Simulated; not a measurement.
An input:

Input:
```yaml
crystal:
  lattice:
    - [5.6609975228, 0.0, 0.0]
    - [-2.8304987614, 4.9025676655, 0.0]
    - [0.0, 0.0, 7.2887831023]
  atoms:
    - { symbol: K, position: [0.3333333333, 0.6666666667, 0.174476192] }
    - { symbol: K, position: [0.6666666667, 0.3333333333, 0.825523808] }
    - { symbol: K, position: [0.0, 0.0, 0.5] }
    - { symbol: Na, position: [0.0, 0.0, 0.0] }
    - { symbol: S, position: [0.6666666667, 0.3333333333, 0.2681568134] }
    - { symbol: S, position: [0.3333333333, 0.6666666667, 0.7318431866] }
    - { symbol: O, position: [0.1909985708, 0.8090014292, 0.8038548647] }
    - { symbol: O, position: [0.8090014292, 0.1909985708, 0.1961451353] }
    - { symbol: O, position: [0.1909985708, 0.3819971416, 0.8038548647] }
    - { symbol: O, position: [0.8090014292, 0.6180028584, 0.1961451353] }
    - { symbol: O, position: [0.6180028584, 0.8090014292, 0.8038548647] }
    - { symbol: O, position: [0.3819971416, 0.1909985708, 0.1961451353] }
    - { symbol: O, position: [0.6666666667, 0.3333333333, 0.4688106005] }
    - { symbol: O, position: [0.3333333333, 0.6666666667, 0.5311893995] }
kpoints:
  mp_grid: { grid: [6, 6, 4] }
hamiltonian:
  xc: r2scan
  pseudopotentials: { kind: paw }
scf:
  occupations: { method: gaussian, width: 0.01 }
relax:
  f_tol: 0.01
  max_steps: 60
  cell: { stress_tol: 0.015 }
output: { eigenvalues: true }
```

Question: How many symmetry operations and irreducible k-points will the run report?

Answer: 12 operations, 24 of 144 k-points.

Question: With a cutoff of 500 eV, how many plane waves at Γ?

Answer: 5157.

It took very roughly 3 core-minutes on shared server cores.

Space group P-3m1. The workflow started from a Materials Project entry (that database holds measured and hypothetical structures alike); the Crystallography Open Database files this formula in space group No. 164, but the cells were not matched. Its standing as an ambient phase is unchecked. The r²SCAN relaxation kept the symmetry of its start; whether a distortion lowers the energy is not shown.

Potentials: the later of the program's two PAW sets.

The program is a plane-wave DFT code.
